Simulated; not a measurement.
**Li3Si2N3: a bulk modulus from differences**

The structure comes from a generated guess, relaxed at this level; another structure or a mixture of phases may lie lower.

The calculation used DFT PBE, scalar-relativistic, plane waves, PAW. Settings of the last relaxation (8-atom cell): 420 eV, 6×8×8 k points, Gaussian smearing of 0.02 eV, no spin polarisation.

```
Li Si N
1.0
     4.60243    0.00000    0.00000
     1.58081    4.42408    0.00000
     1.67894    1.63285    4.11139
Li Si N
3 2 3
Cartesian
  5.4549 2.4515 1.6264
  3.1172 3.6556 1.8974
  6.5334 4.9488 3.4092
  2.8220 1.7963 3.5741
  3.0622 1.5217 0.3936
  6.1135 2.9279 3.4411
  3.6528 1.6699 2.0402
  2.2035 3.0441 0.0635
```

The cell was set to several volumes, with shape and atoms relaxed at each where symmetry leaves them free. Pressure is positive in compression, and energies count from the lowest row.

```csv
row,V (Å³/atom),P (GPa),ΔE (meV/atom),gap on mesh (eV)
1,9.209,15.98,56.1,1.84
2,9.522,11.02,29.8,1.86
3,9.836,?,?,?
4,10.150,3.10,2.9,1.89
5,10.464,0.00,0.0,1.93
6,10.778,-2.62,2.6,1.91
7,11.092,-4.64,9.8,1.89
```

Problem. Find B = −V·ΔP/ΔV from rows 4 and 6 and from rows 1 and 2, and from the two its slope B′ and its value B0 at zero pressure.

Solution. Rows 4 and 6 give −(10.150 + 10.778)/2 × (-2.62 − (3.10))/(10.778 − 10.150) = 95.3 GPa at a mean pressure of 0.24 GPa. Rows 1 and 2 give −(9.209 + 9.522)/2 × (11.02 − (15.98))/(9.522 − 9.209) = 148.4 GPa at a mean pressure of 13.50 GPa. So B′ = (148.4 − 95.3)/(13.50 − (0.24)) = 4.00 and B0 = 95.3 − 4.00 × (0.24) = 94.3 GPa. A third-order Birch–Murnaghan fit to all the energies gives B0 = 93.8 GPa and B′ = 4.5.

Problem. Estimate the pressure and energy of row 3.

Solution. From row 5, V0 = 10.464 × (1 + (0.00)/94.3) = 10.464 Å³/atom. Murnaghan's form P = (B0/B′)·[(V0/V)^B′ − 1] gives (94.3/4.00) × [(10.464/9.836)^4.00 − 1] = 6.62 GPa; the computed pressure is 6.74 GPa, so the estimate is off by -0.12 GPa. The work of compression from row 4, with the mean of the two pressures, gives ΔE = 2.9 + (6.62 + 3.10)/2 × (10.150 − 9.836)/160.2 × 1000 = 12.4 meV/atom (1 eV/Å³ = 160.2 GPa); the computed value is 12.5 meV/atom.

Problem. Fit the gap against pressure through the other rows and estimate it at the computed pressure of row 3.

Solution. Over the 6 rows the mean pressure is 3.8067 GPa and the mean gap is 1.887 eV. The sums of products of deviations are S_xx = 327.9 and S_xy = -1.106, so the slope is -1.106/327.9 = -0.003373 (r = -0.84, rms misfit 0.02 eV). At 6.74 GPa the line gives 1.887 + (-0.003373) × (6.74 − 3.8067) = 1.88 eV. The computed value is 1.87 eV, so the line is off by +0.01 eV, no more than the largest miss among the fitted rows (0.03 eV). The rows follow a line poorly: the gap bends, or the lowest transition changes along the series.

Kohn–Sham gaps at this level usually fall short of measured ones. All volumes keep the k mesh of the relaxed cell. A later test with randomly moved atoms came back to the same energy, though modes that don't fit the test's cell weren't probed.

Cost: 8 of the runs behind this (inputs of 8 atoms; 1 unconverged or failed) lasted 2 to 4.8 min of wall time each (median 3.5 min), on one thread of Intel Xeon Platinum 8488C (Sapphire Rapids). Among them: PBE cell relaxation, 2.2 min; PBE fixed-volume relaxation (6 runs), 3.1 to 4.8 min each. Launch command: `dft run input.yaml --threads 1 --pin off --max-ram 2560MiB --backend cpu --events-out ev --progress --plain --runs-dir out`. The times give a sense of scale, and aren't a controlled comparison. The hosts were shared, and the program was a development build.
